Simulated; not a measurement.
# Two inputs for InAs with an As vacancy

This input was run with an electronic-structure code:

```yaml
crystal:
  lattice:
    - [0.0, 9.054, 9.054]
    - [9.054, 0.0, 9.054]
    - [9.054, 9.054, 0.0]
  atoms:
    - { symbol: In, position: [0.0, 0.0, 0.0] }
    - { symbol: In, position: [0.0, 0.0, 0.3333333333] }
    - { symbol: In, position: [0.0, 0.0, 0.6666666667] }
    - { symbol: In, position: [0.0, 0.3333333333, 0.0] }
    - { symbol: In, position: [0.0, 0.3333333333, 0.3333333333] }
    - { symbol: In, position: [0.0, 0.3333333333, 0.6666666667] }
    - { symbol: In, position: [0.0, 0.6666666667, 0.0] }
    - { symbol: In, position: [0.0, 0.6666666667, 0.3333333333] }
    - { symbol: In, position: [0.0, 0.6666666667, 0.6666666667] }
    - { symbol: In, position: [0.3333333333, 0.0, 0.0] }
    - { symbol: In, position: [0.3333333333, 0.0, 0.3333333333] }
    - { symbol: In, position: [0.3333333333, 0.0, 0.6666666667] }
    - { symbol: In, position: [0.3333333333, 0.3333333333, 0.0] }
    - { symbol: In, position: [0.3333333333, 0.3333333333, 0.3333333333] }
    - { symbol: In, position: [0.3333333333, 0.3333333333, 0.6666666667] }
    - { symbol: In, position: [0.3333333333, 0.6666666667, 0.0] }
    - { symbol: In, position: [0.3333333333, 0.6666666667, 0.3333333333] }
    - { symbol: In, position: [0.3333333333, 0.6666666667, 0.6666666667] }
    - { symbol: In, position: [0.6666666667, 0.0, 0.0] }
    - { symbol: In, position: [0.6666666667, 0.0, 0.3333333333] }
    - { symbol: In, position: [0.6666666667, 0.0, 0.6666666667] }
    - { symbol: In, position: [0.6666666667, 0.3333333333, 0.0] }
    - { symbol: In, position: [0.6666666667, 0.3333333333, 0.3333333333] }
    - { symbol: In, position: [0.6666666667, 0.3333333333, 0.6666666667] }
    - { symbol: In, position: [0.6666666667, 0.6666666667, 0.0] }
    - { symbol: In, position: [0.6666666667, 0.6666666667, 0.3333333333] }
    - { symbol: In, position: [0.6666666667, 0.6666666667, 0.6666666667] }
    - { symbol: As, position: [0.0833333333, 0.0833333333, 0.4166666667] }
    - { symbol: As, position: [0.0833333333, 0.0833333333, 0.75] }
    - { symbol: As, position: [0.0833333333, 0.4166666667, 0.0833333333] }
    - { symbol: As, position: [0.0833333333, 0.4166666667, 0.4166666667] }
    - { symbol: As, position: [0.0833333333, 0.4166666667, 0.75] }
    - { symbol: As, position: [0.0833333333, 0.75, 0.0833333333] }
    - { symbol: As, position: [0.0833333333, 0.75, 0.4166666667] }
    - { symbol: As, position: [0.0833333333, 0.75, 0.75] }
    - { symbol: As, position: [0.4166666667, 0.0833333333, 0.0833333333] }
    - { symbol: As, position: [0.4166666667, 0.0833333333, 0.4166666667] }
    - { symbol: As, position: [0.4166666667, 0.0833333333, 0.75] }
    - { symbol: As, position: [0.4166666667, 0.4166666667, 0.0833333333] }
    - { symbol: As, position: [0.4166666667, 0.4166666667, 0.4166666667] }
    - { symbol: As, position: [0.4166666667, 0.4166666667, 0.75] }
    - { symbol: As, position: [0.4166666667, 0.75, 0.0833333333] }
    - { symbol: As, position: [0.4166666667, 0.75, 0.4166666667] }
    - { symbol: As, position: [0.4166666667, 0.75, 0.75] }
    - { symbol: As, position: [0.75, 0.0833333333, 0.0833333333] }
    - { symbol: As, position: [0.75, 0.0833333333, 0.4166666667] }
    - { symbol: As, position: [0.75, 0.0833333333, 0.75] }
    - { symbol: As, position: [0.75, 0.4166666667, 0.0833333333] }
    - { symbol: As, position: [0.75, 0.4166666667, 0.4166666667] }
    - { symbol: As, position: [0.75, 0.4166666667, 0.75] }
    - { symbol: As, position: [0.75, 0.75, 0.0833333333] }
    - { symbol: As, position: [0.75, 0.75, 0.4166666667] }
    - { symbol: As, position: [0.75, 0.75, 0.75] }
total_charge: 3
kpoints:
  mp_grid: { grid: [2, 2, 2] }
scf:
  occupations: { method: fermi_dirac, width: 0.01 }
hamiltonian:
  xc: r2scan
  pseudopotentials: { kind: paw }
output:
  forces: true
  stress: true
  populations: true
  efg:
    quadrupole_moments_barn: { In: 0.772, As: 0.311 }
    contact_densities: true
basis:
  ecutwfc: "22.0 Ry"
accuracy: high
```

```sh
dft run input.yaml --threads 4 --pin off --max-ram 8192MiB --backend cpu --events-out ev --progress --plain --runs-dir out
```

It converged. Of its output the block on the nuclei alone is shown, without the SCF iterations, energies, forces and stress (one atom of each set):

```
--- PAW observables at the nuclei: V_zz in 10²¹ V/m², potentials from the cell's mean, atoms counted from 1 ---
  atom   1  In V_zz =   +24.559443   η = 0.0000   by run symmetry: allowed   C_q = +458.4481 MHz
            electrostatic potential = -7936.439015 V   contact ρ = 1132293.610941 e/Å³
  atom   3  In V_zz =    -2.057406   η = 0.8847   by run symmetry: allowed   C_q = -38.4053 MHz
            electrostatic potential = -7936.826539 V   contact ρ = 1132273.392085 e/Å³
  atom   5  In V_zz =    -0.435546   η = 0.5627   by run symmetry: allowed   C_q = -8.1303 MHz
            electrostatic potential = -7936.929580 V   contact ρ = 1132271.911125 e/Å³
  atom  14  In V_zz =    -0.000000   η = 0.0000   by run symmetry: forbidden   C_q = -0.0000 MHz
            electrostatic potential = -7936.979955 V   contact ρ = 1132272.306762 e/Å³
  atom  18  In V_zz =    +0.039018   η = 0.0000   by run symmetry: allowed   C_q = +0.7283 MHz
            electrostatic potential = -7936.979536 V   contact ρ = 1132271.857668 e/Å³
  atom  28  As V_zz =    +6.676104   η = 0.0109   by run symmetry: allowed   C_q = +50.2039 MHz
            electrostatic potential = -4514.803761 V   contact ρ = 235291.250939 e/Å³
  atom  31  As V_zz =    -0.025714   η = 0.0000   by run symmetry: allowed   C_q = -0.1934 MHz
            electrostatic potential = -4514.988765 V   contact ρ = 235290.018161 e/Å³
  atom  35  As V_zz =    -0.293673   η = 0.0000   by run symmetry: allowed   C_q = -2.2084 MHz
            electrostatic potential = -4514.970460 V   contact ρ = 235290.145804 e/Å³
  atom  41  As V_zz =    -0.264504   η = 0.3467   by run symmetry: allowed   C_q = -1.9891 MHz
            electrostatic potential = -4514.991872 V   contact ρ = 235290.217782 e/Å³
```

(1) Can these gradients be trusted, and how do they compare with a run on standard settings?

## Answers

(1) Not as converged values. Against the standard input the change is `basis.ecutwfc`: not typed → 22.0 Ry; `hamiltonian.xc`: pbe → r2scan; `accuracy`: not typed → high. A site carries the number of its first atom; V_zz in 10²¹ V/m².

```
site  atom  V_zz standard  η standard  V_zz here  η here
 In1     1           23.7        0.00       24.6    0.00
 In3     3          -1.92        0.92      -2.06    0.88
 In5     5          -0.33        0.30      -0.44    0.56
In18    18          0.015        0.00      0.039    0.00
As28    28           6.11        0.03       6.68    0.01
As31    31          0.038        0.00     -0.026    0.00
As35    35          -0.20        0.00      -0.29    0.00
As41    41          -0.21        0.32      -0.26    0.35
```

The largest change of V_zz is on In1, from 23.7 to 24.6. In per cent, |V_zz| changes by +3 on In, +9 on As (all sites that start above 2). Where |V_zz| stays above 0.1, η moves most on In5, from 0.30 to 0.56. Sites without a gradient aren't listed. SCF iterations: 15 and 17. New warnings: cutoff below recommended. In the changed run the cutoff of 299 eV lies below the one recommended for these PAW files, so its values aren't converged ones.

On the reference run: The run isn't spin-polarised, and a state with spin may lie lower. The defect repeats with the cell of 53 atoms, so it feels its images: sites between two images don't show the values beside a lone defect, and zeros or small values of η there can come from the images' arrangement. A uniform background compensates the cell's charge. The defect cell has no gap above 0.1 eV on its mesh, so the values can hang on the smearing and the k-mesh. Without spin–orbit coupling (the program notes it for In) the gradients can shift by some per cent, and by up to a factor of two as the program warns. The neighbours have not yet relaxed around the defect (largest force 0.29 eV/Å), so a real crystal will differ.

Of two timed runs behind this (inputs of 53 atoms), the shorter took 1.8 min of wall time and the longer 1.9 min, on 4 threads of Arm Neoverse V2. The hosts were shared, and the program was a development build.
